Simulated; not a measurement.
HfO2 in space group Pbca (No. 61; Hf on 8c, O on 8c, O on 8c), the unnamed program at the PBEsol level (PAW), all energies at zero smearing, with the estimated change up to a 700 eV cutoff added, with one set of potentials and settings (totals compare only within such a set). Cell of 24 atoms (8 Hf, 16 O): -133808.257 eV.

| element | reference phase | E (eV/atom) |
|---|---|---|
| Hf | P6_3/mmc, 2 atoms in the cell | -15598.8041 |
| O | C2/m, 4 atoms in the cell, spin-polarised | -558.3609 |

Formation energy per atom, worked out: (-133808.257 − 8×(-15598.8041) − 16×(-558.3609))/24 = -3.502 eV/atom (-338 kJ per mol of atoms), at 0 K, without zero-point energy or fitted corrections.

The workflow started from a Materials Project entry (that database holds measured and hypothetical structures alike); the Crystallography Open Database files this formula in space group No. 61, but the cells were not matched. It is not the phase usual at ambient conditions (space group No. 14, 29). The PBEsol relaxation kept the symmetry of its start; whether a distortion lowers the energy is not shown. The run is not spin-polarised. The references are the lowest solids computed at this level, not always the standard phases (solids in place of the gases). Scalar-relativistic: spin–orbit coupling is off unless named, which matters more the heavier the elements.

Potentials: the earlier of the program's two PAW sets. The files were generated under PBE; for other functionals the program regenerates the frozen cores, and for LDA and PBEsol the local potential too.
